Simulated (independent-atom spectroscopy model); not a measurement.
**Data sheet for Eu₂BPd₆ from an independent-atom model**

Density 10.377 g/cm³ (from a DFT-relaxed cell); formula mass 953 g/mol; mass fractions Eu 31.9 %, B 1.1 %, Pd 67.0 %.

**X-ray fluorescence.** Calculated with the Sherman equation for a thick sample under monochromatic light: primary fluorescence only, ideal detector. Only a fixed set of main lines is modelled (Kα, Kβ; from Sc Lℓ, Lη, Lα, Lβ1-4,6,15, Lγ1-3; from Gd Mα and Mβ, which are rough), and Siegbahn partners within 80 eV are merged at their weighted mean. Lines under 1 keV or 0.3 % are left out.

Conditions: 12 keV photons, incidence 60°, take-off 40° from the surface.

```tsv
energy (keV)	assignment	relative intensity	depth (μm)
2.503	Pd Lℓ	0.53	0.52
2.838	Pd Lα1,2	18.7	0.69
2.990	Pd Lβ1	8.2	0.78
3.062	Pd Lβ3,4	3.5	0.82
3.172	Pd Lβ2,15	1.9	0.89
3.329	Pd Lγ1	0.45	0.52
3.553	Pd Lγ2,3	0.36	0.48
5.177	Eu Lℓ	3.1	1.0
5.817	Eu Lη	1.6	1.3
5.843	Eu Lα1,2	100.0	1.4
6.438	Eu Lβ4	9.7	1.7
6.457	Eu Lβ1	72.6	1.7
6.571	Eu Lβ3	14.6	1.7
6.617	Eu Lβ6	1.2	1.8
6.844	Eu Lβ2,15	23.4	1.9
7.484	Eu Lγ1	13.5	1.8
7.784	Eu Lγ2,3	6.0	1.8
```

The depth is the 1/e sampling depth of each line in this geometry.

**Photoelectron survey.** Simulated survey. Each area is atoms × Dirac-Hartree-Slater cross section × dipole angular factor (unpolarised light) × TPP-2M mean free path, with flat transmission and tabulated elemental binding energies, so there are no chemical shifts. The TPP-2M gap parameter is set to 0, which shortens the paths if the solid is an insulator. Listed are full shells bound by more than 14 eV, with kinetic energy above 150 eV and area above 1 % of the strongest (a doublet is listed only if both partners pass the cuts on binding and kinetic energy, and then whole if its stronger partner passes 1 %); Auger lines and the 2s levels of N, O and F are left out, and shallow levels are bands in real solids.

Conditions: photon energy 1486.7 eV, 60° between source and analyser.

| binding energy (eV) | assignment | relative intensity |
| --- | --- | --- |
| 22.0 | Eu 5p | 3.4 |
| 32.0 | Eu 5s | 1.2 |
| 50.9 | Pd 4p3/2 | 16.1 |
| 55.7 | Pd 4p1/2 | 8.3 |
| 87.1 | Pd 4s | 7.7 |
| 127.7 | Eu 4d5/2 | 23.1 |
| 133.0 | Eu 4d3/2 | 16.0 |
| 257.0 | Eu 4p3/2 | 14.3 |
| 284.0 | Eu 4p1/2 | 6.6 |
| 335.2 | Pd 3d5/2 | 100.0 |
| 340.5 | Pd 3d3/2 | 68.9 |
| 360.0 | Eu 4s | 5.4 |
| 532.3 | Pd 3p3/2 | 73.7 |
| 559.9 | Pd 3p1/2 | 36.1 |
| 671.6 | Pd 3s | 25.2 |
| 1127.5 | Eu 3d5/2 | 66.2 |
| 1158.6 | Eu 3d3/2 | 43.3 |
